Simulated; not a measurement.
SnS$_{2}$:
Space group P-3m1 (No. 164); a = 3.663 Å, b = 3.663 Å, c = 6.008 Å, α = 90.00°, β = 90.00°, γ = 120.00°

```csv
atom,site,symmetry,x,y,z
Sn,1a,-3m.,0.0000,0.0000,0.0000
S,2d,3m.,0.3333,0.6667,0.2433
```

Relaxed with r²SCAN+D4.

Task: Tabulate the valence density and the electron localisation function along the shortest Sn–S contact (2.57 Å), plane-wave PAW r²SCAN+D4.

Result: 

```csv
distance from Sn (Å),density (e/Å³),ELF
0.26,12.26,0.00
0.39,8.33,0.01
0.51,4.97,0.06
0.64,2.69,0.14
0.77,1.40,0.22
0.90,0.78,0.24
1.03,0.52,0.26
1.16,0.45,0.37
1.29,0.45,0.58
1.41,0.52,0.76
1.54,0.65,0.84
1.67,0.83,0.87
1.80,1.03,0.87
1.93,1.17,0.82
2.06,1.14,0.66
2.19,0.89,0.35
2.31,0.47,0.07
```

The density is the valence pseudo-density with augmentation charge, so density and ELF within about 1 Å of a nucleus are not all-electron values.

The cell was relaxed with r²SCAN+D4 under the symmetry of its start; of distortions, only those at the zone centre were tested. Spin–orbit coupling is left out wherever it is not named.

Potentials: the later of the program's two PAW sets.
